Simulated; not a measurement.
KNbO3:
```
KNbO3
1.0
    3.99622     0.00000     0.00000
    0.00000     3.99622     0.00000
    0.00000     0.00000     3.99622
K Nb O
1 1 3
Cartesian
  0.00000   0.00000   0.00000
  1.99811   1.99811   1.99811
  0.00000   1.99811   1.99811
  1.99811   1.99811   0.00000
  1.99811   0.00000   1.99811
```

The unnamed program at the r²SCAN level (PAW) gives a gap of 1.95 eV without spin–orbit coupling, maximum at R, minimum at Γ.

Task: What happens when spin–orbit coupling is switched on?

Result: The gap drops by 0.05 eV, to 1.90 eV; maximum at R, minimum at Γ.

Task: Give the electron effective mass with spin–orbit coupling, band 1 of 2 at the edge.

Result: 0.79 along [100], 0.55 along [110], 0.44 along [111] (mₑ).

Task: Give the electron effective mass with spin–orbit coupling, band 2 of 2 at the edge.

Result: 0.28 along [100], 0.33 along [110], 0.38 along [111] (mₑ).

Space group Pm-3m (cubic perovskite). This is a known high-temperature phase of the composition, computed here at zero pressure and temperature. Symmetry was held in the r²SCAN relaxation. At this level the phase is dynamically unstable (imaginary phonons). No spin polarisation was allowed.

Potentials: the later of the program's two PAW sets.
